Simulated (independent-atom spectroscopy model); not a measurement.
Simulated characterisation of Sm₂MnNiO₆

Density 7.297 g/cm³ (from a DFT-relaxed cell); formula mass 510 g/mol; mass fractions Sm 58.9 %, Mn 10.8 %, Ni 11.5 %, O 18.8 %.

**Neutron scattering length density.** Computed from tabulated neutron scattering lengths and cross sections; absorption goes as the wavelength, and magnetic scattering is left out. The compound holds a resonant absorber, so the scattering length and the 1/v rule are uncertain.

Wavelength 1.798 Å.

| Property | Result |
| --- | --- |
| Scattering length density | 3.56 × 10⁻⁶ Å⁻² |
| Absorption coefficient | 102 cm⁻¹ |
| Incoherent coefficient | 0.720 cm⁻¹ |
| N × coherent cross section (no crystal structure) | 0.356 cm⁻¹ |
| 1/e length, absorption and incoherent | 0.0972 mm |
| X-ray scattering length density at Cu Kα (rₑNΣf₁, Henke) | 51.1 × 10⁻⁶ Å⁻² |

**Ion backscattering.** Calculated for a thin film: kinematic factor at the mean atomic weight, Rutherford cross section in the laboratory frame with L'Ecuyer screening, area = atoms × cross section. Energy loss, isotope splitting and nuclear resonances are left out, resolution is ideal, and atoms about as light as the ion give no peak.

Conditions: 1.5 MeV ⁴He ions, scattering angle 170°.

```
energy (keV)  assignment  relative intensity  kinematic factor  cross section (b/sr)
         544           O                 4.5            0.3625                 0.132
        1123          Mn                 8.1            0.7485                  1.44
        1144          Ni                10.2            0.7625                  1.81
        1350          Sm               100.0            0.8997                  8.83
```
